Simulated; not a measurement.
The relaxed structure here is a generated cell of Pt: the first start was made by placing the elements on the sites of a structure type, and the end was not matched to a known phase here, so it may be hypothetical. Known forms of Pt include space group No. 225.

One stationary structure of Pt. These are PBEsol (plane waves to 420 eV, PAW, scalar-relativistic) values and carry that method's errors.

```cif
data_Pt
_chemical_formula_sum 'Pt1'
_space_group_name_H-M_alt 'P 1'
_space_group_IT_number 1
_cell_length_a 2.70329
_cell_length_b 2.70329
_cell_length_c 2.70329
_cell_angle_alpha 109.471
_cell_angle_beta 109.471
_cell_angle_gamma 109.471
loop_
_space_group_symop_operation_xyz
  'x, y, z'
loop_
_atom_site_label
_atom_site_type_symbol
_atom_site_fract_x
_atom_site_fract_y
_atom_site_fract_z
_atom_site_occupancy
Pt1 Pt 0.00000 0.00000 0.00000 1
```

Task: Determine the symmetry and give the standard cell with its independent sites.

Result: Space group Im-3m (No. 229); a = b = c = 3.1215 Å, α = β = γ = 90.00°

```csv
atom,site,symmetry,x,y,z
Pt,2a,m-3m,0.0000,0.0000,0.0000
```

This is the bcc (W type).

Task: Give the shortest distances between elements (the closest pairs, up to four, under 3.6 Å).

Result: Pt–Pt 2.70 Å.

```yaml
volume_per_atom: 15.21 Å³
band_gap: zero (metallic)
Density of states at the Fermi level: about 1.0 states/eV/atom (0.05 eV Fermi–Dirac broadening, 21×21×21 k-mesh)
```

No spin polarisation in the result.

The run could not lose the symmetry of its start, so the end can be a saddle point.
